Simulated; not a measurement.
How the field gradients follow the size of the cell in SnSe₂

Reference cell: an entry of the Crystallography Open Database (COD), its atoms then relaxed with PBE in this cell.

```
Sn Se
1.0
     3.81100    0.00000    0.00000
    -1.90550    3.30042    0.00000
     0.00000    0.00000    6.13600
Sn Se
1 2
Cartesian
  0.0000 0.0000 0.0000
  0.0000 2.2003 1.6058
  1.9055 1.1001 4.5302
```

Atoms are numbered from 1 in the order listed; like atoms form one site, named after its first atom.

Computed with an electronic-structure code: DFT, PBE, plane waves and PAW, scalar-relativistic, 420 eV cutoff, Γ-centred 13×13×7 k-points, Fermi–Dirac smearing 0.02 eV.

The cell is scaled uniformly, and the ions relax again at each size.

**Question.** How do the gradients (10²¹ V/m²) respond?

**Answer.** 

```json
{"V/V₀": "0.94", "Sn V_zz (η)": "-0.32 (0.00)", "Se V_zz (η)": "-1.30 (0.00)"}
{"V/V₀": "0.96", "Sn V_zz (η)": "-0.27 (0.00)", "Se V_zz (η)": "-2.46 (0.00)"}
{"V/V₀": "0.98", "Sn V_zz (η)": "-0.24 (0.00)", "Se V_zz (η)": "-3.54 (0.00)"}
{"V/V₀": "1.00", "Sn V_zz (η)": "-0.18 (0.00)", "Se V_zz (η)": "-4.64 (0.00)"}
{"V/V₀": "1.02", "Sn V_zz (η)": "-0.12 (0.00)", "Se V_zz (η)": "-5.75 (0.00)"}
{"V/V₀": "1.04", "Sn V_zz (η)": "-0.024 (0.00)", "Se V_zz (η)": "-6.91 (0.00)"}
{"V/V₀": "1.06", "Sn V_zz (η)": "0.068 (0.00)", "Se V_zz (η)": "-8.03 (0.00)"}
```

Logarithmic slopes d ln|V_zz|/d ln V over the series, for the sites that change steadily: Se 14.4. Point charges on a uniformly scaled lattice would give −1; atoms that shift within the cell as it changes, and charge that moves in the bonds, make the difference.

Isomer shifts (mm/s, Sn against SnO₂, from the density at the nucleus and a line fitted to measured compounds, good to about 0.1 mm/s) along the series: Sn: 1.34, 1.35, 1.36, 1.37, 1.38, 1.39, 1.40.

No dispersion correction is included, which matters between the layers of this solid.

Without spin–orbit coupling (the program notes it for Sn) the gradients can shift by some per cent, and by up to a factor of two, as the program warns.

Time and hardware: 7 timed runs behind this (inputs of 3 atoms) took 36 to 67 s of wall time each (median 51 s), on one thread of Arm Neoverse V2. Launch command: `dft run input.yaml --threads 1 --pin off --max-ram 3072MiB --backend cpu --events-out ev --progress --plain --runs-dir out`. The hosts were shared with other jobs. The program was a development build.
